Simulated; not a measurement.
An input:

Input:
```yaml
crystal:
  lattice:
    - [2.8916924329, 0.0, 0.0]
    - [-1.4458462164, 2.5042791068, 0.0]
    - [0.0, 0.0, 7.4289506786]
  atoms:
    - { symbol: Tc, position: [0.3333333333, 0.6666666667, 0.25] }
    - { symbol: Tc, position: [0.6666666667, 0.3333333333, 0.75] }
    - { symbol: B, position: [0.3333333333, 0.6666666667, 0.9519387122] }
    - { symbol: B, position: [0.6666666667, 0.3333333333, 0.0480612878] }
    - { symbol: B, position: [0.6666666667, 0.3333333333, 0.4519387122] }
    - { symbol: B, position: [0.3333333333, 0.6666666667, 0.5480612878] }
kpoints:
  mp_grid: { grid: [16, 16, 6] }
  band_path:
    path:
      - [[0.0, 0.0, 0.0], [0.5, 0.0, 0.0], [0.3333333333, 0.3333333333, 0.0], [0.0, 0.0, 0.0], [0.0, 0.0, 0.5], [0.5, 0.0, 0.5], [0.3333333333, 0.3333333333, 0.5], [0.0, 0.0, 0.5]]  # Γ-M-K-Γ-A-L-H-A
      - [[0.5, 0.0, 0.5], [0.5, 0.0, 0.0]]  # L-M
      - [[0.3333333333, 0.3333333333, 0.5], [0.3333333333, 0.3333333333, 0.0]]  # H-K
    npoints: 12
hamiltonian:
  xc: r2scan
  pseudopotentials: { kind: paw }
scf:
  n_extra_bands: 12
  convergence: { dr2_threshold: 0.0000000001 }
  occupations: { method: gaussian, width: 0.05 }
checkpoint: { write: metal.run }
output:
  forces: true
  stress: true
  eigenvalues: true
  cutoff_correction: 700 eV
  dos:
    e_range: [-15.0, 12.0]
    de: 0.05
    nscf_kmesh: { grid: [25, 25, 9] }
    projected: { site_lists: { cell: [B, Tc] } }
```

### Question
How many symmetry operations and irreducible k-points will the run report?

### Answer
24 operations, 120 of 1536 k-points.

### Question
With a cutoff of 500 eV, how many plane waves at Γ?

### Answer
1383.

It took roughly 50 core-seconds on shared server cores.

Space group P6_3/mmc. The first step of the workflow began from a Materials Project structure, measured or hypothetical; the Crystallography Open Database copy checked does not list it. Its standing as an ambient phase is unchecked. The cell was relaxed with r²SCAN under the symmetry of its start; its stability against distortions is not shown here. The run is not spin-polarised.

Potentials: the later of the program's two PAW sets.

The program is a plane-wave DFT code.
